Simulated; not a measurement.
## Two-dimensional SnO2, first-principles data

SnO$_{2}$:
```
SnO2
1.0
    3.12171     0.00000     0.00000
    0.00000     7.28780     0.00000
    0.00000     0.00000    32.00000
Sn O
2 4
Direct
  0.00000   0.00000   0.50000
  0.50000   0.50000   0.50000
  0.50000   0.00000   0.54129
  0.50000   0.00000   0.45871
  0.00000   0.32005   0.50000
  0.00000   0.67995   0.50000
```
Free-standing layer in the xy plane with vacuum along z and no interaction between images.

Method: plane-wave PAW PBE. Lattice and atoms are relaxed at this level; other levels are named.

**Structure**

```yaml
In-plane lattice: a = 3.122 Å, b = 7.288 Å
distance_between_the_outermost_nuclei: 2.64 Å
```

**Electronic structure**

```yaml
electronic_character: metallic
work_function: 6.18 eV
Gap with spin–orbit coupling: none
```

Space group Pmmm. The layer was typed in or built on a layer type; whether it exists free-standing was not checked. Symmetry was held in the PBE relaxation; its stability against distortions is not shown here. Spin–orbit coupling is left out wherever it is not named.

Potentials: the later of the program's two PAW sets.
